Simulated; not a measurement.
Formation energy from PBEsol minus that from r²SCAN (eV/atom), each on its own relaxed cell (plane waves, PAW; no spin–orbit coupling, no Hubbard U), over 21 phases of the class «nitrides»: what sign and size do you expect?

Mean 0.06 eV/atom, median 0.06 eV/atom, mean absolute 0.07 eV/atom; eight in ten lie between -0.03 and 0.15 eV/atom, and 86 % are above zero.

Some cases that may be named, with their rank among the 21 from the lowest: Mo2N, anti-anatase -0.09 eV/atom (rank 1); CdSiN2, R-3m (Cd on 3a, Si on 3b, N on 6c) -0.03 eV/atom (rank 3); BeSnN2, R-3m (Sn on 3b, Be on 3a, N on 6c) 0.06 eV/atom (rank 9); Si3N4, P6_3/m (Si on 6h, N on 2d, N on 6h) 0.06 eV/atom (rank 10); Al3GaN4, P3m1 (Pearson symbol hP8) 0.14 eV/atom (rank 18); LaN, Pnma (La on 4c, N on 4c) 0.15 eV/atom (rank 19).

The phases are those computed here (of each formula those with measured values and the lowest at some level), not a balanced benchmark, and neither functional is the truth. Pairs that end in unlike spin orders or unlike minima (c/a over 6 % apart, 30 % for weakly bound crystals), magnets with 4f shells, solids of gases and phases set aside for tests are left out.

Built on a structure type that need not be the filed one of that space group: LaN, Pnma (La on 4c, N on 4c). Typed or built starts, not in the databases checked: CdSiN2, R-3m (Cd on 3a, Si on 3b, N on 6c); BeSnN2, R-3m (Sn on 3b, Be on 3a, N on 6c); Al3GaN4, P3m1 (Pearson symbol hP8); LaN, Pnma (La on 4c, N on 4c). Standing as an ambient phase not checked: Mo2N, anti-anatase; LaN, Pnma (La on 4c, N on 4c). Unstable at this level: LaN, Pnma (La on 4c, N on 4c) with PBEsol. All cells were relaxed under the symmetry of their starts (and spin orders); stability against distortions was not tested throughout. Named crystals with no word on spin ran without spin polarisation. Spin–orbit coupling is left out wherever it is not named.

Potentials: the earlier of the program's two PAW sets. The files were generated under PBE; for other functionals the program regenerates the frozen cores, and for LDA and PBEsol the local potential too.

The program is a plane-wave DFT code.

Formation energies count from the lowest solids of the elements computed at the same level, not from gases.
